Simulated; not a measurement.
**CaF2 (fluorite), frozen-phonon scan**

Relaxed CaF₂ (fluorite):

```
CELL_PARAMETERS angstrom
      0.00000     2.75548     2.75548
      2.75548     0.00000     2.75548
      2.75548     2.75548     0.00000
ATOMIC_POSITIONS crystal
  Ca 0.00000 0.00000 0.00000
  F  0.75000 0.75000 0.75000
  F  0.25000 0.25000 0.25000
```

The atoms are displaced by Q × the pattern below (from a DFPT mode at Γ, largest move 1; Q in Å), at fixed cell. It is one choice among 3 degenerate patterns.

```tsv
atom	x	y	z
Ca1	0.000	0.000	0.948
F2	0.000	0.000	-1.000
F3	0.000	0.000	-1.000
```

All values below come from PBE (plane waves to 420 eV, PAW, scalar-relativistic). k mesh 8×8×8 (Γ-centred), Fermi-Dirac smearing 0.05 eV. E stands for the smeared free energy. Compression counts positive. CaF2 was relaxed with its symmetry unable to fall. The relaxation of CaF2 began in Pca2_1 and ended in this group. ΔE is measured from the undisplaced structure.

| Q (Å) | ΔE (meV/cell) | −dE/dQ from forces (eV/Å) | P (GPa) |
|---|---|---|---|
| -0.180 | 238.0 | 2.717 | 4.40 |
| -0.150 | 163.8 | 2.232 | 3.07 |
| -0.120 | 103.9 | 1.759 | 1.98 |
| -0.090 | 58.0 | 1.302 | 1.12 |
| -0.060 | 25.7 | 0.859 | 0.50 |
| -0.030 | 6.4 | 0.427 | 0.13 |
| 0.000 | 0.0 | 0.000 | 0.00 |
| 0.030 | 6.4 | -0.427 | 0.13 |
| 0.060 | 25.7 | -0.859 | 0.50 |
| 0.090 | 58.0 | -1.302 | 1.12 |
| 0.120 | 103.9 | -1.759 | 1.98 |
| 0.150 | 163.8 | -2.232 | 3.07 |
| 0.180 | 238.0 | -2.717 | 4.40 |

Derived quantities:

The energy at Q = 0.180 Å is 238.0 meV/cell. Space group of the distorted cell: I4mm (No. 107), lowered from Fm-3m. Symmetry of the curve: even: the same for both signs. Shape of the curve: a single well with its minimum at or next to zero displacement. Harmonic wavenumber from the curvature (finite differences): 228 cm⁻¹. Wavenumber by perturbation theory (DFPT, on the same k mesh, without the LO–TO term): 228 cm⁻¹.

(A displaced cell: forces are minus the slopes of the energy, force constants its curvatures, and phonons follow from these.)
